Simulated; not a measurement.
Sc$_{2}$Si$_{2}$O$_{7}$ in space group C2/m (No. 12; Pearson symbol mS22) at seven volumes, r²SCAN (plane waves, PAW), shape and atoms relaxed at each. One row is withheld.

```
V (Å³/atom)  P (GPa)  gap on the k-mesh (eV)
-----------  -------  ----------------------
10.469             ?                       ?
10.814         11.44                    5.23
11.159          5.43                    5.09
11.505          0.00                    4.95
11.850         -4.80                    4.81
12.195         -8.99                    4.66
12.540        -12.58                    4.50
```

**Question.** Fit the shown pressures and predict the withheld one.

**Answer.** Third-order Birch–Murnaghan: P = (3/2)B₀(x^(7/2) − x^(5/2))[1 + (3/4)(B′ − 4)(x − 1)] with x = (V₀/V)^(2/3). Least squares on the six rows gives V₀ = 11.504 Å³/atom, B₀ = 168.3 GPa, B′ = 3.20. At V = 10.469, x = 1.0649 and P = 18.42 GPa. The run itself gave 17.88 GPa.

**Question.** Do the same for the gap.

**Answer.** A parabola in y = ln(V/V₀) gives E_g = 4.95 + (-4.8)y + (-5)y² eV; at y = -0.0943 that is 5.36 eV. The run gave 5.34 eV.

The first step of the workflow began from a Materials Project structure, measured or hypothetical; the Crystallography Open Database files this formula in space group No. 12, but the cells were not matched. Its standing as an ambient phase is unchecked. The r²SCAN relaxation kept the symmetry of its start; whether a distortion lowers the energy is not shown. No spin polarisation was allowed.

Potentials: the later of the program's two PAW sets.
